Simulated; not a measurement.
TlI:
```yaml
crystal:
  lattice:
    - [4.24541, 0.00000, 0.00000]
    - [0.00000, 4.24541, 0.00000]
    - [0.00000, 0.00000, 4.24541]
  atoms:
    - { symbol: Tl, position: [0.00000, 0.00000, 0.00000] }
    - { symbol: I, position: [0.50000, 0.50000, 0.50000] }
```

Relaxed with r²SCAN+D4. Special points in fractions of this cell's reciprocal vectors: Γ (0.000, 0.000, 0.000); X (0.000, 0.500, 0.000); M (0.500, 0.500, 0.000); R (0.500, 0.500, 0.500).

Q: List the band energies nearest the valence-band maximum at these points for DFT-r²SCAN+D4 with PAW potentials.

A: In eV from the valence-band maximum; about four levels below and three above (degenerate sets whole), none deeper than 8.9 eV; points with the same levels are listed once.

```
k                    below                     above
-  -----------------------  ------------------------
Γ  -4.40 -0.92 -0.92 -0.92  6.34 6.34 6.82 6.82 6.82
X  -5.50 -0.36 -0.36 -0.10            2.39 5.14 5.14
M  -4.13 -2.67 -2.67 -0.21            5.10 5.10 6.42
R  -3.44 -1.71 -1.71 -1.71            2.07 2.07 2.07
```

Space group Pm-3m (CsCl type). The first step of the workflow began from a Materials Project structure, measured or hypothetical; the Crystallography Open Database files this formula in space group No. 221, but the cells were not matched. Its standing as an ambient phase is unchecked. The cell was relaxed with r²SCAN+D4 under the symmetry of its start; its stability against distortions is not shown here. Scalar-relativistic: spin–orbit coupling is off unless named, which matters more the heavier the elements.

Potentials: the later of the program's two PAW sets.
